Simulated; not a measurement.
SiO2:
```cif
data_O8Si4
_chemical_formula_sum 'Si4 O8'
_space_group_name_H-M_alt 'P 1'
_space_group_IT_number 1
_cell_length_a 4.93502
_cell_length_b 8.21563
_cell_length_c 5.05052
_cell_angle_alpha 90.000
_cell_angle_beta 119.210
_cell_angle_gamma 90.000
loop_
_space_group_symop_operation_xyz
  'x, y, z'
loop_
_atom_site_label
_atom_site_type_symbol
_atom_site_fract_x
_atom_site_fract_y
_atom_site_fract_z
_atom_site_occupancy
Si1 Si 0.57461 0.93800 0.32856 1
Si2 Si 0.42539 0.43800 0.67144 1
Si3 Si 0.75309 0.56369 0.32694 1
Si4 Si 0.24691 0.06369 0.67306 1
O1 O 0.44515 0.95265 0.56535 1
O2 O 0.55485 0.45265 0.43465 1
O3 O 0.65405 0.75084 0.30848 1
O4 O 0.34595 0.25084 0.69152 1
O5 O 0.11909 0.54868 0.56328 1
O6 O 0.88091 0.04868 0.43672 1
O7 O 0.68970 0.50124 0.99886 1
O8 O 0.31030 0.00124 0.00114 1
```

Relaxed with r²SCAN.

Tabulate the valence density and the electron localisation function along the shortest Si–O contact (1.60 Å), the unnamed program at the r²SCAN level (PAW).



| distance from Si (Å) | density (e/Å³) | ELF |
|---|---|---|
| 0.16 | 0.06 | 0.25 |
| 0.24 | 0.10 | 0.11 |
| 0.32 | 0.16 | 0.11 |
| 0.40 | 0.26 | 0.18 |
| 0.48 | 0.39 | 0.32 |
| 0.56 | 0.56 | 0.53 |
| 0.64 | 0.75 | 0.70 |
| 0.72 | 0.99 | 0.79 |
| 0.80 | 1.27 | 0.83 |
| 0.88 | 1.62 | 0.85 |
| 0.96 | 2.11 | 0.85 |
| 1.04 | 2.77 | 0.83 |
| 1.12 | 3.63 | 0.79 |
| 1.20 | 4.59 | 0.72 |
| 1.28 | 5.55 | 0.60 |
| 1.36 | 6.41 | 0.45 |
| 1.44 | 7.09 | 0.30 |

The density is the valence pseudo-density with augmentation charge, so density and ELF within about 1 Å of a nucleus are not all-electron values.

Space group P2_1. The first step of the workflow began from a Materials Project structure, measured or hypothetical; the Crystallography Open Database files this formula in space group No. 20, but the cells were not matched. It is not the phase usual at ambient conditions (quartz, space group No. 152 or 154). The cell lies within 0.08 Å of space group C222_1, so the lower symmetry may be a remainder of the relaxation. The cell was relaxed with r²SCAN under the symmetry of its start; whether a distortion lowers the energy is not shown.

Potentials: the later of the program's two PAW sets.
